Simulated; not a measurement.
CdSe (wurtzite, P6_3mc) under volume change, plane-wave PAW r²SCAN, shape and atoms relaxed at each volume.

```csv
V (Å³/atom),E − E(relaxed) (meV/atom),P (GPa),gap on the k-mesh (eV)
26.268,44.6,6.00,1.32
27.134,18.7,3.66,1.25
28.000,4.4,1.68,1.18
28.865,0.0,0.00,1.10
29.731,3.9,-1.42,1.03
30.597,…,…,…
31.463,…,…,…
```

### Question
Some entries are withheld; supply them.

### Answer

- 31.463, E − E(relaxed) (meV/atom): 32.0
- 31.463, P (GPa): -3.64
- 31.463, gap on the k-mesh (eV): 0.90
- 30.597, E − E(relaxed) (meV/atom): 15.0
- 30.597, P (GPa): -2.62
- 30.597, gap on the k-mesh (eV): 0.97

### Question
What does a third-order Birch–Murnaghan fit give for V₀, B₀ and B′?

### Answer
V₀ = 28.87 Å³/atom, B₀ = 51.4 GPa, B′ = 4.5.

### Question
How does the gap respond to pressure near equilibrium?

### Answer
dE_g/d ln V ≈ -2.4 eV, so dE_g/dP = −(dE_g/d ln V)/B₀ ≈ 46 meV/GPa (for the gap sampled on this mesh).

The cell was relaxed with r²SCAN under the symmetry of its start. Scalar-relativistic: spin–orbit coupling is off unless named, which matters more the heavier the elements.

Potentials: the later of the program's two PAW sets.
